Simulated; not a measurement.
SrZn$_{2}$As$_{2}$ (P-3m1), relaxed with PBE (plane waves, PAW): a = 4.2567 Å, b = 4.2567 Å, c = 7.3075 Å, α = 90.00°, β = 90.00°, γ = 120.00°.

| Item | Result |
|---|---|
| gap (eV) | 0.25 |

Problem. The same phase is relaxed and computed with r²SCAN in the same code. What are the cell and these values now?

Solution. a = 4.214 Å, b = 4.214 Å, c = 7.271 Å, α = 90.00°, β = 90.00°, γ = 120.00°.

- gap (eV) = 0.72

Standing as an ambient phase not checked: SrZn2As2, P-3m1 (Sr on 1a, Zn on 2d, As on 2d). All cells were relaxed under the symmetry of their starts (and spin orders); stability against distortions was not tested throughout. Spin–orbit coupling is left out wherever it is not named.

Potentials: the later of the program's two PAW sets.

The program is a plane-wave DFT code.
